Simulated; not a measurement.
## SbPd and its competing phases

Method: DFT PBE, scalar-relativistic, plane waves, PAW. All cells share a 420 eV cutoff and Γ-centred k meshes spaced at most about 0.3 Å⁻¹ (about 0.25 or finer for metals, 2π included). No spin polarisation.

Formation energies are uncorrected and refer to the elements' standard structures at the same level.

Temperature and zero-point effects are left out. These runs have no spin–orbit coupling, which can matter for Sb.

The competitors are the elements and 7 reference phases of this chemical system (from databases or known types: Sb2Pd, Sb2Pd5, Sb3Pd8, Sb7Pd20, SbPd, SbPd2, SbPd3), relaxed at the same level; other known phases may be missing.

The candidate was reached from: random cell.

```
Sb Pd
1.0
     0.00000    2.77653    2.77653
     2.77653    0.00000    2.77653
     2.77653    2.77653    0.00000
Sb Pd
1 1
Direct
  0.50000 0.50000 0.50000
  0.00000 0.00000 0.00000
```

Task: Is it stable, and against what?

Result: Not the lowest form: another structure of the same formula lies lower. Its formation energy is -0.236 eV/atom. The lowest competing phase at this composition is this:

```csv
phase,space group,source,share of atoms,ΔE_f (eV/atom)
SbPd,P6_3/mmc (No. 194),COD,1.0000,-0.425
```

The candidate lies 189 meV/atom above this phase. The candidate matches no cell in the subsets of the Crystallography Open Database and the Materials Project at hand. It is metastable at best. Whether it is a true minimum wasn't tested by phonons. It has the rock salt type.
